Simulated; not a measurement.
The relaxed structure here is a generated cell of TiB2: the first start was made by placing the elements on the sites of a structure type, and the end was not matched to a known phase here, so it may be hypothetical. Known forms of TiB2 include space group No. 191.

A relaxed structure of TiB₂. Space group P-62m (No. 189). The numbers are results of PBE (plane waves to 420 eV, PAW, scalar-relativistic), not measurements.

Space group P-62m (No. 189); a = b = 6.196 Å, c = 3.009 Å, α = β = 90.00°, γ = 120.00°

```json
[
 {"atom": "B", "site": "3f", "symmetry": "m2m", "x": "0.0000", "y": "0.2718", "z": "0.0000"},
 {"atom": "B", "site": "3g", "symmetry": "m2m", "x": "0.6287", "y": "0.6287", "z": "0.5000"},
 {"atom": "Ti", "site": "1b", "symmetry": "-62m", "x": "0.0000", "y": "0.0000", "z": "0.5000"},
 {"atom": "Ti", "site": "2c", "symmetry": "-6..", "x": "0.3333", "y": "0.6667", "z": "0.0000"}
]
```

Volume per atom: 11.12 Å³
Band gap: zero (metallic)
Density of states at the Fermi level: about 0.44 states/eV/atom (0.05 eV Fermi–Dirac broadening, 9×9×15 k-mesh)
Shortest distances: B–B 1.63 Å; B–Ti 2.26 Å; Ti–Ti 3.01 Å
k-mesh: 9×9×15

Band energies at high-symmetry points (eV from the Fermi level; labels of this space group; no spin-orbit coupling), from −5 eV up to 2.2 eV:

```json
[
 {"point": "Γ", "energies": "-4.94 -4.09 -4.06 -4.06 -2.88 -2.88 -2.80 -2.80 -2.26 -1.14 -0.22 -0.01 0.64 0.64 1.68 1.68"},
 {"point": "M", "energies": "-4.54 -4.34 -2.86 -2.72 -2.64 -2.57 -2.51 -1.89 -1.24 -0.77 -0.75 1.43 1.94 1.96 2.02 2.06 2.10"},
 {"point": "K", "energies": "-4.75 -4.75 -2.77 -2.77 -2.62 -2.20 -2.17 -2.17 -1.29 -0.86 -0.86 1.83 2.02 2.02 2.04 2.04 2.14"},
 {"point": "A", "energies": "-2.50 -2.50 -2.45 -2.45 -1.89 -0.66 -0.64 -0.46 -0.46 -0.42 -0.42 0.05 1.38 1.38"},
 {"point": "L", "energies": "-2.97 -2.46 -2.37 -2.21 -2.16 -1.17 -1.16 -0.63 -0.45 -0.28 0.19 0.21 1.89"},
 {"point": "H", "energies": "-2.67 -2.67 -2.52 -2.12 -2.12 -1.67 -1.21 -0.25 -0.25 0.01 0.01 0.03 2.08"}
]
```

No spin polarisation in the result.

The run could not lose the symmetry of its start, so the end can be a saddle point.
